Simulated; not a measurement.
Input and steps of a relaxation of cell and atoms on MoW3S8 on the sites of the 2H bulk structure (relaxed group Pmm2) (PBE-D3(BJ)). It starts from a guessed cell.

```yaml
crystal:
  lattice:
    - [3.24447453, 0.0, 0.0]
    - [0.0, 13.59721154, 0.0]
    - [0.0, 0.0, 5.61959473]
  atoms:
    - { symbol: W, position: [0.5, 0.5, 0.33333334] }
    - { symbol: W, position: [0.0, 0.0, 0.16666667] }
    - { symbol: S, position: [0.5, 0.116918, 0.33333334] }
    - { symbol: S, position: [0.0, 0.383082, 0.16666667] }
    - { symbol: S, position: [0.5, 0.883082, 0.33333334] }
    - { symbol: S, position: [0.0, 0.616918, 0.16666667] }
    - { symbol: W, position: [0.0, 0.5, 0.83333334] }
    - { symbol: Mo, position: [0.5, 0.0, 0.66666666] }
    - { symbol: S, position: [0.0, 0.116918, 0.83333334] }
    - { symbol: S, position: [0.5, 0.383082, 0.66666666] }
    - { symbol: S, position: [0.0, 0.883082, 0.83333334] }
    - { symbol: S, position: [0.5, 0.616918, 0.66666666] }
kpoints:
  mp_grid: { grid: [8, 2, 4] }
hamiltonian:
  xc: pbe
  dispersion: d3bj
scf:
  occupations: { method: fermi_dirac, width: 0.02 }
relax:
  f_tol: 0.005
  cell: {}
output:
  write_density: true
  write_potential: true
  elf: true
  volumetric_format: npy
```

The trajectory has 7 recorded frames, each with positions in Å and forces in eV/Å. The last, and any step after a large change of cell, is solved on a basis re-selected at its cell; pressure is positive in compression.

Step 1: energy 0.0 meV/atom from step 1, largest force component 0.799 eV/Å, pressure -8.88 GPa
```xyz
12
Lattice="3.2445 0.0000 0.0000 0.0000 13.5972 0.0000 0.0000 0.0000 5.6196" Properties=species:S:1:pos:R:3:forces:R:3 pbc="T T T"
W     1.6222    6.7986    1.8732    0.0000    0.0000    0.0015
W     0.0000    0.0000    0.9366    0.0000    0.0000   -0.1621
S     1.6222    1.5898    1.8732    0.0000   -0.7651   -0.0544
S     0.0000    5.2088    0.9366    0.0000    0.7228   -0.0007
S     1.6222   12.0075    1.8732    0.0000    0.7651   -0.0544
S     0.0000    8.3884    0.9366    0.0000   -0.7228   -0.0007
W     0.0000    6.7986    4.6830    0.0000    0.0000   -0.0001
Mo    1.6222    0.0000    3.7464    0.0000    0.0000    0.1422
S     0.0000    1.5898    4.6830    0.0000   -0.7986    0.0643
S     1.6222    5.2088    3.7464    0.0000    0.7230    0.0000
S     0.0000   12.0075    4.6830    0.0000    0.7986    0.0643
S     1.6222    8.3884    3.7464    0.0000   -0.7230    0.0000
```

Step 2: energy -32.4 meV/atom from step 1, largest force component 0.220 eV/Å, pressure +4.16 GPa
```xyz
12
Lattice="3.0864 0.0000 0.0000 0.0000 13.2352 0.0000 0.0000 0.0000 5.3477" Properties=species:S:1:pos:R:3:forces:R:3 pbc="T T T"
W     1.5432    6.6176    1.7828    0.0000    0.0000   -0.0033
W     0.0000    0.0000    0.8797    0.0000    0.0000    0.1679
S     1.5432    1.5858    1.7783    0.0000    0.2201    0.1057
S     0.0000    5.0223    0.8912    0.0000   -0.2169    0.0013
S     1.5432   11.6494    1.7783    0.0000   -0.2201    0.1057
S     0.0000    8.2128    0.8912    0.0000    0.2169    0.0013
W     0.0000    6.6176    4.4565    0.0000    0.0000   -0.0001
Mo    1.5432    0.0000    3.5757    0.0000    0.0000   -0.1497
S     0.0000    1.5952    4.4611    0.0000    0.1600   -0.1148
S     1.5432    5.0223    3.5651    0.0000   -0.2167    0.0004
S     0.0000   11.6400    4.4611    0.0000   -0.1600   -0.1148
S     1.5432    8.2129    3.5651    0.0000    0.2167    0.0004
```

Question: Estimate where the relaxation ends.

Answer:
Step 3: energy -59.5 meV/atom from step 1, largest force component 0.082 eV/Å, pressure -0.11 GPa
```xyz
12
Lattice="3.1488 0.0000 0.0000 0.0000 12.5751 0.0000 0.0000 0.0000 5.4551" Properties=species:S:1:pos:R:3:forces:R:3 pbc="T T T"
W     1.5744    6.2876    1.8185    0.0000    0.0000    0.0004
W     0.0000    0.0000    0.9039    0.0000    0.0000   -0.0055
S     1.5744    1.5707    1.8172    0.0000    0.0817    0.0182
S     0.0000    4.7102    0.9091    0.0000   -0.0661   -0.0005
S     1.5744   11.0044    1.8172    0.0000   -0.0817    0.0182
S     0.0000    7.8649    0.9091    0.0000    0.0661   -0.0005
W     0.0000    6.2876    4.5460    0.0000    0.0000   -0.0014
Mo    1.5744    0.0000    3.6411    0.0000    0.0000    0.0192
S     0.0000    1.5720    4.5476    0.0000    0.0638   -0.0250
S     1.5744    4.7102    3.6367    0.0000   -0.0665    0.0009
S     0.0000   11.0031    4.5476    0.0000   -0.0638   -0.0250
S     1.5744    7.8649    3.6367    0.0000    0.0665    0.0009
```

Step 4: energy -62.0 meV/atom from step 1, largest force component 0.087 eV/Å, pressure +1.15 GPa
```xyz
12
Lattice="3.1519 0.0000 0.0000 0.0000 11.9084 0.0000 0.0000 0.0000 5.4598" Properties=species:S:1:pos:R:3:forces:R:3 pbc="T T T"
W     1.5759    5.9542    1.8200    0.0000    0.0000    0.0018
W     0.0000    0.0000    0.9049    0.0000    0.0000   -0.0074
S     1.5759    1.5623    1.8200    0.0000    0.0848    0.0034
S     0.0000    4.3859    0.9098    0.0000   -0.0865   -0.0016
S     1.5759   10.3462    1.8200    0.0000   -0.0848    0.0034
S     0.0000    7.5226    0.9098    0.0000    0.0865   -0.0016
W     0.0000    5.9542    4.5498    0.0000    0.0000   -0.0016
Mo    1.5759    0.0000    3.6446    0.0000    0.0000    0.0081
S     0.0000    1.5628    4.5502    0.0000    0.0832   -0.0038
S     1.5759    4.3858    3.6398    0.0000   -0.0872    0.0016
S     0.0000   10.3457    4.5502    0.0000   -0.0832   -0.0038
S     1.5759    7.5226    3.6398    0.0000    0.0872    0.0016
```

Step 5: energy -63.3 meV/atom from step 1, largest force component 0.061 eV/Å, pressure -0.21 GPa
```xyz
12
Lattice="3.1509 0.0000 0.0000 0.0000 12.1510 0.0000 0.0000 0.0000 5.4593" Properties=species:S:1:pos:R:3:forces:R:3 pbc="T T T"
W     1.5754    6.0755    1.8204    0.0000    0.0000   -0.0064
W     0.0000    0.0000    0.9042    0.0000    0.0000    0.0016
S     1.5754    1.5728    1.8200    0.0000   -0.0610   -0.0057
S     0.0000    4.4971    0.9096    0.0000    0.0520    0.0029
S     1.5754   10.5782    1.8200    0.0000    0.0610   -0.0057
S     0.0000    7.6538    0.9096    0.0000   -0.0520    0.0029
W     0.0000    6.0755    4.5491    0.0000    0.0000    0.0041
Mo    1.5754    0.0000    3.6445    0.0000    0.0000   -0.0039
S     0.0000    1.5736    4.5492    0.0000   -0.0584    0.0070
S     1.5754    4.4964    3.6398    0.0000    0.0580   -0.0020
S     0.0000   10.5773    4.5492    0.0000    0.0584    0.0070
S     1.5754    7.6546    3.6398    0.0000   -0.0580   -0.0020
```

Step 6: energy -63.4 meV/atom from step 1, largest force component 0.002 eV/Å, pressure 0.00 GPa
```xyz
12
Lattice="3.1530 0.0000 0.0000 0.0000 12.1300 0.0000 0.0000 0.0000 5.4621" Properties=species:S:1:pos:R:3:forces:R:3 pbc="T T T"
W     1.5765    6.0650    1.8208    0.0000    0.0000   -0.0004
W     0.0000    0.0000    0.9050    0.0000    0.0000   -0.0007
S     1.5765    1.5691    1.8209    0.0000   -0.0018   -0.0009
S     0.0000    4.4898    0.9100    0.0000    0.0013    0.0005
S     1.5765   10.5609    1.8209    0.0000    0.0018   -0.0009
S     0.0000    7.6402    0.9100    0.0000   -0.0013    0.0005
W     0.0000    6.0650    4.5515    0.0000    0.0000    0.0006
Mo    1.5765    0.0000    3.6466    0.0000    0.0000    0.0001
S     0.0000    1.5699    4.5522    0.0000   -0.0013    0.0011
S     1.5765    4.4896    3.6414    0.0000    0.0025   -0.0006
S     0.0000   10.5602    4.5522    0.0000    0.0013    0.0011
S     1.5765    7.6404    3.6414    0.0000   -0.0025   -0.0006
```

Step 7: energy -63.0 meV/atom from step 1, largest force component 0.002 eV/Å, pressure 0.00 GPa
```xyz
12
Lattice="3.1530 0.0000 0.0000 0.0000 12.1300 0.0000 0.0000 0.0000 5.4621" Properties=species:S:1:pos:R:3:forces:R:3 pbc="T T T"
W     1.5765    6.0650    1.8208    0.0000    0.0000   -0.0004
W     0.0000    0.0000    0.9050    0.0000    0.0000   -0.0007
S     1.5765    1.5691    1.8209    0.0000   -0.0016   -0.0009
S     0.0000    4.4898    0.9100    0.0000    0.0010    0.0005
S     1.5765   10.5609    1.8209    0.0000    0.0016   -0.0009
S     0.0000    7.6402    0.9100    0.0000   -0.0010    0.0005
W     0.0000    6.0650    4.5515    0.0000    0.0000    0.0006
Mo    1.5765    0.0000    3.6466    0.0000    0.0000    0.0001
S     0.0000    1.5699    4.5522    0.0000   -0.0011    0.0011
S     1.5765    4.4896    3.6414    0.0000    0.0022   -0.0006
S     0.0000   10.5602    4.5522    0.0000    0.0011    0.0011
S     1.5765    7.6404    3.6414    0.0000   -0.0022   -0.0006
```

In 6 steps the volume changed by -15.7 %; between the first SCF and the last, each on a basis chosen for its cell, the energy fell by 63.0 meV an atom. At the end: space group Pmm2 (No. 25), orthorhombic; a = 3.153 Å, b = 12.130 Å, c = 5.462 Å in the conventional setting, 17.41 Å³ an atom. W has 6 S at 2.41 Å; W has 6 S at 2.40–2.41 Å; S has 2 W at 2.41 Å and 1 Mo at 2.41 Å; S has 3 W at 2.41 Å; Mo has 6 S at 2.40–2.41 Å; S has 1 W at 2.40 Å and 2 Mo at 2.40 Å.

Wall time 12 s on 1 × NVIDIA H100 80GB HBM3 with 2 threads of AMD EPYC 7R13 Processor (Zen 3) (shared host), load about 1.9 per core; peak host memory 1.4 GiB.

Values at 0 K without nuclear motion; spin polarisation is off, and the phase may be a hypothetical one.
